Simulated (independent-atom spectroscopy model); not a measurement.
Simulated: angle-resolved photoelectron peak ratio of a uniform film on a substrate, with effective attenuation lengths from TPP-2M inelastic mean free paths (nominal band gaps) corrected for elastic scattering by the single-scattering albedo, Dirac-Hartree-Slater cross sections, magic-angle geometry in the dipole approximation. Angles are from the surface normal. Film Ta (15.69 g/cm³) on Si (2.33 g/cm³), photon energy 1253.6 eV, peaks Ta 4d5/2 (film) and Si 2s (substrate).

Attenuation lengths: 1.30 nm for the film peak in the film, 1.38 nm for the substrate peak in the film and 2.33 nm in the substrate.

Question: The model is R = R∞·[1 − exp(−d/(L_f cos θ))]/exp(−d/(L_s cos θ)), with L_f and L_s the lengths of the film and substrate peaks in the film, and R∞ = 5.236 the ratio of the two bulk signals. How thick is the film?

```tsv
emission angle (°)	film/substrate ratio
0	1.54
10	1.57
20	1.65
30	1.82
40	2.09
45	2.30
50	2.57
55	2.95
```

Answer: d = 0.34 nm. At normal emission 1 − exp(−d/L_f) = 0.230 and exp(−d/L_s) = 0.781, which gives R ≈ 1.54.
